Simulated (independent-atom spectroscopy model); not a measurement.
X-ray reflectivity of PbS / CaF₂ / WSe₂ / GaN

Simulated: specular X-ray reflectivity by Parratt recursion with Névot-Croce roughness and Henke factors; no beam divergence or background; θ is the grazing angle of incidence, not 2θ. Photon energy 10000 eV; layers from the top.

```
layer  density (g/cm³)  thickness (nm)  roughness of its top (nm)
  PbS              6.5             2.9                       0.29
 CaF₂             2.85            41.8                       0.54
 WSe₂              9.1            12.7                       0.31
  GaN             6.15       substrate                       0.69
```

(θ (°), log₁₀ R): (0.060, -0.01), (0.070, -0.02), (0.080, -0.02), (0.090, -0.02), (0.100, -0.03), (0.110, -0.03), (0.120, -0.03), (0.130, -0.04), (0.140, -0.04), (0.150, -0.05), (0.160, -0.06), (0.170, -0.06), (0.180, -0.08), (0.190, -0.11), (0.200, -0.22), (0.210, -0.64), (0.220, -0.18), (0.230, -0.30), (0.240, -0.79), (0.250, -0.24), (0.260, -0.18), (0.270, -0.28), (0.280, -0.59), (0.290, -0.60), (0.300, -0.37), (0.310, -0.36), (0.320, -0.52), (0.330, -0.97), (0.340, -1.46), (0.350, -0.98), (0.360, -0.83), (0.370, -0.91), (0.380, -1.20), (0.390, -1.77), (0.400, -2.43), (0.410, -2.06), (0.420, -1.74), (0.430, -1.54), (0.440, -1.42), (0.450, -1.42)

The reflectivity stays below one half from 0.28° on. Away from its ends the grid shows 5 minima deeper than 0.02 in log₁₀ R, and log₁₀ R is -1.4 at 0.45°.
